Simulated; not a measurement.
Input file for the unnamed code:

Unnamed-code input:
```yaml
crystal:
  lattice:
    - [2.56, 0.0, 0.0]
    - [0.0, 2.56, 0.0]
    - [0.0, 0.0, 5.98]
  atoms:
    - { symbol: C, position: [0.0, 0.0, 0.75] }
    - { symbol: C, position: [0.0, 0.0, 0.25] }
    - { symbol: C, position: [0.5, 0.0, 0.887124] }
    - { symbol: C, position: [0.5, 0.0, 0.112876] }
    - { symbol: C, position: [0.0, 0.5, 0.387124] }
    - { symbol: C, position: [0.0, 0.5, 0.612876] }
kpoints:
  mp_grid: { grid: [9, 9, 4] }
hamiltonian:
  xc: r2scan
  pseudopotentials: { kind: paw }
scf:
  occupations: { method: gaussian, width: 0.05 }
relax:
  f_tol: 0.02
  max_steps: 150
  cell: {}
output: { eigenvalues: true }
```

Output (shortened):

```
Relaxation: its limit of steps is 150 (relax.max_steps)
Pseudopotentials: kind: paw
Pseudopotential: C, paw, valence charge 4
Functional definition: r2SCAN
Crystal: 6 atoms, lattice volume = 39.191 Å³
Basis set: ecut = 500 eV, 1017 PW (Γ), exchange–correlation on 80×80×180 points (64 copies of the dense FFT grid, shifted against one another)
Bands: 18, of which v1, the nominal top of the filled ones, is band 12 counted from 1 (11 counted from 0)
Symmetry: 16 space group operations
Space group: P42/mmc (ITA 131), of the structure as read, at distance tolerance 3.4e-5 Å
k-points: 45 of 324
PAW frozen core: C, regenerated for the run's functional
Initial wavefunctions: pseudopotential atomic-orbital guess
Eigensolver: davidson
Functional: x = r2scan, c = r2scan; τ floored in thin density (d = 2e-4 eV/Å³)
all-band conjugate gradients solve this SCF's bands
SCF 1 converged in 6 iterations: F = -1506.355072 eV  dr2 = 7.39e-9
relax step   1: F+E_penalty+E_count = -1506.35507231 eV  Δ(F+E_penalty+E_count) = +0.000e0 eV  max|allowed force component| = 1.019e0 eV/Å  Δτ_max = 0.0000 Å  P = +4.717 GPa  Ω = 39.191 Å³  (6 SCF iters, dr2 threshold 1.00e-7 eV, accepted)
density extrapolation: transplant  |δρ|_rms = 1.141e-1 e/Å³  SAD shift = 9.604e-3 e/Å³
Crystal: 6 atoms, lattice volume = 39.706 Å³
Initial density: handed on by an earlier stage of this run
Initial wavefunctions: those handed on with the density
SCF 2 converged in 5 iterations: F = -1506.387581 eV  dr2 = 4.97e-8
relax step   2: F+E_penalty+E_count = -1506.38758061 eV  Δ(F+E_penalty+E_count) = -3.251e-2 eV  max|allowed force component| = 6.128e-1 eV/Å  Δτ_max = 0.0022 Å  P = +1.944 GPa  Ω = 39.706 Å³  energy of the carried Pulay correction = -2.280e-4 eV  (5 SCF …
density extrapolation: transplant  |δρ|_rms = 1.133e-1 e/Å³  SAD shift = 6.998e-3 e/Å³
Crystal: 6 atoms, lattice volume = 40.014 Å³
Basis set: ecut = 500 eV, 1033 PW (Γ), exchange–correlation on 80×80×180 points (64 copies of the dense FFT grid, shifted against one another)
SCF 3 converged in 5 iterations: F = -1506.398766 eV  dr2 = 5.14e-7
relax step   3: F+E_penalty+E_count = -1506.39876644 eV  Δ(F+E_penalty+E_count) = -1.119e-2 eV  max|allowed force component| = 2.108e-1 eV/Å  Δτ_max = 0.0058 Å  P = +0.488 GPa  Ω = 40.014 Å³  energy of the carried Pulay correction = -3.629e-4 eV  (5 SCF …
density extrapolation: transplant  |δρ|_rms = 1.132e-1 e/Å³  SAD shift = 4.582e-3 e/Å³
Crystal: 6 atoms, lattice volume = 40.215 Å³
SCF 4 converged in 5 iterations: F = -1506.400951 eV  dr2 = 7.58e-9
relax step   4: F+E_penalty+E_count = -1506.40095120 eV  Δ(F+E_penalty+E_count) = -2.185e-3 eV  max|allowed force component| = 1.380e-1 eV/Å  Δτ_max = 0.0031 Å  P = +0.040 GPa  Ω = 40.215 Å³  energy of the carried Pulay correction = -4.502e-4 eV  (5 SCF …
density extrapolation: transplant  |δρ|_rms = 1.135e-1 e/Å³  SAD shift = 2.551e-3 e/Å³
Crystal: 6 atoms, lattice volume = 40.167 Å³
SCF 5 converged in 4 iterations: F = -1506.400243 eV  dr2 = 7.55e-8
relax step   5: F+E_penalty+E_count = -1506.40024307 eV  Δ(F+E_penalty+E_count) = +7.081e-4 eV  max|allowed force component| = 2.017e-1 eV/Å  Δτ_max = 0.0031 Å  P = +0.173 GPa  Ω = 40.167 Å³  energy of the carried Pulay correction = -4.293e-4 eV  (4 SCF …
density extrapolation: transplant  |δρ|_rms = 1.133e-1 e/Å³  SAD shift = 1.625e-3 e/Å³
Crystal: 6 atoms, lattice volume = 40.192 Å³
SCF 6 converged in 6 iterations: F = -1506.401240 eV  dr2 = 8.57e-12
relax step   6: F+E_penalty+E_count = -1506.40124045 eV  Δ(F+E_penalty+E_count) = -2.893e-4 eV  max|allowed force component| = 9.072e-3 eV/Å  Δτ_max = 0.0010 Å  P = -0.002 GPa  Ω = 40.192 Å³  energy of the carried Pulay correction = -4.403e-4 eV  (6 SCF iters, accepted)
density extrapolation: transplant  |δρ|_rms = 1.133e-1 e/Å³  SAD shift = 1.007e-4 e/Å³
Crystal: 6 atoms, lattice volume = 40.196 Å³
SCF 7 converged in 3 iterations: F = -1506.401243 eV  dr2 = 1.37e-8
relax step   7: F+E_penalty+E_count = -1506.40124344 eV  Δ(F+E_penalty+E_count) = -2.991e-6 eV  max|allowed force component| = 1.210e-3 eV/Å  Δτ_max = 0.0000 Å  P = -0.005 GPa  Ω = 40.196 Å³  energy of the carried Pulay correction = -4.422e-4 eV  (3 SCF …
Crystal: 6 atoms, lattice volume = 40.196 Å³
Initial wavefunctions: pseudopotential atomic-orbital guess (no wavefunctions were taken with the density)
SCF 8 converged in 4 iterations: F = -1506.401592 eV  dr2 = 2.04e-11
relax step   8: F+E_penalty+E_count = -1506.40159218 eV  Δ(F+E_penalty+E_count) = -3.487e-4 eV  max|allowed force component| = 1.095e-3 eV/Å  Δτ_max = 0.0000 Å  P = -0.013 GPa  Ω = 40.196 Å³  stress off target by 2.49e-2 GPa  SCF on the basis re-selected at …
SCF converged after 4 iterations
Stability not checked: this state was not tested for a lower state beside it, because too few of the mixer's solves of this state at the end of the SCF gave a …
Free energy (F): -1506.401592 eV
Harris-Foulkes:  -1506.401592 eV  (|F-HF|=3.50e-11)
Internal energy: -1506.400009 eV  (E = F + TS)
E sigma→0 (E₀):  -1506.400801 eV
Entropy (-TS):   -0.001583 eV (-0.264 meV/atom)
Fermi energy:    11.010727 eV
--- Per-component energies (eV) ---
  E_band       = 29.690488
  E_kinetic    = 545.114525
  E_local      = -519.841549  (includes V_loc(G=0)·N_el)
  E_nonlocal   = 159.820632
  E_hartree    = 127.632020
  E_xc         = -283.847535
  E_vxc        = -392.416590  (∫ρ·V_xc dr)
  E_paw        = -604.395737  (= ΣΔE_a)
  E_vpaw       = -39.422860  (= ΣTr[D̂ρ^β])
  E_aug_tail   = 0.000026  (compensation charges beyond the density's cutoff)
  E_vtau       = 21.172270  (kinetic-family band-sum trace: ∫τ·v_τ [+ j·A + Jᵃ·Aᵃ] dr)
  E_ewald      = -930.733748
  E_core_change = -0.148642  (= ΣΔE_core)
  E_smearing   = -0.001583  (= −TS)
  E_closure    =  0.000000  (closes the sum)
  Σ components = -1506.401592   (vs F -1506.401592, Δ=0.00e0)
--- Forces (eV/Å), atoms counted from 1 ---
  atom   1  C      0.00000000     0.00000000     0.00000000
  atom   2  C      0.00000000     0.00000000     0.00000000
  atom   3  C      0.00000000     0.00000000     0.00109541
  atom   4  C      0.00000000     0.00000000    -0.00109541
  atom   5  C      0.00000000     0.00000000     0.00109541
  atom   6  C      0.00000000     0.00000000    -0.00109541
  max |Σ_I F_I| component: 1.11e-16 eV/Å
--- Stress (GPa, compression-positive) ---
       -0.024896       0.000000       0.000000
        0.000000      -0.024896       0.000000
        0.000000       0.000000       0.011693
  P = ⅓ Tr σ = -0.0127 GPa (-0.127 kbar)
  The stress holds the Pulay correction. Without it, at fixed plane waves, as pw.x and ABINIT print it: P = -0.0784 GPa
  The stress includes an estimate of the error left by incomplete SCF convergence (largest component 0.0000 GPa).
--- Band table (eV; the first three rows and the last of 45) ---
  k-point 0: bands = ["-10.8731", "-8.3157", "-6.8340", "0.0682", "2.3207", "4.1534", "4.1534", "6.3657", "6.3657", "8.0659", "10.3169", "10.3169", "14.3844", "15.4849", "16.7569", "17.4162", "17.4162", "18.5411"]
  k-point 1: bands = ["-10.6726", "-9.1394", "-5.6609", "-1.5094", "3.8838", "4.2883", "4.2883", "5.9945", "5.9945", "7.4890", "10.9813", "10.9813", "14.4889", "15.2251", "16.0610", "16.0610", "17.0671", "18.2914"]
  k-point 2: bands = ["-10.0794", "-10.0794", "-3.6967", "-3.6967", "4.4795", "4.4795", "5.6084", "5.6084", "5.9509", "5.9509", "11.8191", "11.8191", "14.7964", "14.7964", "14.8539", "14.8539", "17.6897", "17.6897"]
  k-point 44: bands = ["-4.7960", "-4.7960", "-3.0313", "-3.0313", "-0.3985", "-0.3985", "2.4989", "2.4989", "3.8686", "3.8686", "4.9973", "4.9973", "12.4229", "12.4229", "16.8957", "16.8957", "20.8177", "20.8177"]
  band table: 18 of 18 bands, residual norms ≤ 1.0e-3 eV
--- Relaxed structure (7 steps of the walk, 6 accepted, 1 SCFs on fresh bases) ---
  F+E_penalty+E_count = -1506.40159218 eV   max|allowed force component| = 1.095e-3 eV/Å   (the final SCF, on the basis selected at the relaxed cell)
to start a new deck from the relaxed geometry:
  cell:  # Å, volume = 40.1963 Å³
    - [2.5961559465133583, 0.0, 0.0]
    - [0.0, 2.5961559465133583, 0.0]
    - [0.0, 0.0, 5.963821685294742]
  atoms:
    - { symbol: C, position: [0.0, 0.0, 0.7499999999999999] }
    - { symbol: C, position: [0.0, 0.0, 0.24999999999999997] }
    - { symbol: C, position: [0.5, 0.0, 0.8888130570339948] }
    - { symbol: C, position: [0.5, 0.0, 0.11118694296600509] }
    - { symbol: C, position: [0.0, 0.5, 0.38881305703399494] }
    - { symbol: C, position: [0.0, 0.5, 0.6111869429660048] }
```

Cost: very roughly 21 core-seconds on shared cores.

Space group P4_2/mmc. The start of the workflow was typed in or built on a structure type; neither database checked (COD, Materials Project) lists it. It is not the phase usual at ambient conditions (space group No. 194, 227). Symmetry was held in the r²SCAN relaxation; its stability against distortions is not shown here.

Potentials: the later of the program's two PAW sets.

The unnamed code is a plane-wave DFT program.
